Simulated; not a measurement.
This cell of hypothetical Ag (diamond) is off equilibrium:

```
CELL_PARAMETERS angstrom
      0.00000     3.23340     3.10407
      3.23340     0.00000     3.10407
      3.23340     3.23340     0.00000
ATOMIC_POSITIONS crystal
  Ag 0.75000 0.75000 0.75000
  Ag 0.50000 0.50000 0.50000
```

Method: PBE (plane waves to 420 eV, PAW, scalar-relativistic). k mesh 13×13×13 (Γ-centred), Fermi-Dirac smearing 0.05 eV. Energies are smeared free energies. Stress and pressure are positive under compression. With partly filled bands, the response to shear is sensitive to the k mesh, so small differences along c/a are uncertain. Ag was placed on the diamond prototype; in this space group it isn't among the measured cells at hand, so it is a hypothetical phase, unless it forms under other conditions; the measured ambient cells at hand have space group No. 225. Ag was relaxed with its symmetry unable to fall.

Task: Give the stress tensor in GPa and the pressure.

Result: 
```
   -1.9      0.0      0.0
    0.0     -1.9      0.0
    0.0      0.0     -1.9
```
The pressure, a third of the trace, is -1.9 GPa.

Task: It is the relaxed cell deformed to V/V₀ = 1.080, (c/a)/(c/a)₀ = 0.960, c along z, fractional positions held. What is its energy relative to the relaxed cell?

Result: 15 meV/atom.

(Under strain, the slope of the energy per volume gives the stress and its curvature an elastic modulus.)
